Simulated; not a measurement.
ZnGaNO in space group P3m1 (No. 156; Ga on 1b, N on 1b, Zn on 1c, O on 1c) at seven volumes, the unnamed program at the PBEsol level (PAW), shape and atoms relaxed at each. One row is withheld.

| V (Å³/atom) | P (GPa) |
|---|---|
| 10.893 | 16.10 |
| 11.252 | 9.75 |
| 11.611 | 4.42 |
| 11.970 | 0.00 |
| 12.330 | -3.59 |
| 12.689 | ? |
| 13.048 | -7.63 |

**Question.** Fit the shown pressures and predict the withheld one.

**Answer.** P = (3/2)B₀(x^(7/2) − x^(5/2))[1 + (3/4)(B′ − 4)(x − 1)] with x = (V₀/V)^(2/3). Least squares on the six rows gives V₀ = 11.974 Å³/atom, B₀ = 124 GPa, B′ = 7.08. At V = 12.689, x = 0.9621 and P = -5.84 GPa. The run itself gave -6.29 GPa.

The start of the workflow was typed in or built on a structure type; the Crystallography Open Database copy checked does not list it. Its standing as an ambient phase is unchecked. The PBEsol relaxation kept the symmetry of its start; of distortions, only those at the zone centre were tested.

Potentials: the earlier of the program's two PAW sets. The files were generated under PBE; for other functionals the program regenerates the frozen cores, and for LDA and PBEsol the local potential too.
